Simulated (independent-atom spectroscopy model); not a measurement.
Model calculation of the refractive index n = 1 − δ + i β from Henke atomic scattering factors, independent atoms; the tables cover 30 eV to 30 keV.

The intended calculation: GdFe₂Si₂, density 7.169 g/cm³, photon energy 1740 eV.

Problem. The run returned δ = 3.666e-01 and β = 1.295e-01. What was wrong with the input?

Solution. The density was typed in kg/m³, 1000 times too large, and δ and β scale with it. The sound input gives δ = 3.666e-04 and β = 1.295e-04. The typed input was:

```yaml
formula: GdFe2Si2
density: 7169   # g/cm3
photon_energy: 1740   # eV
```
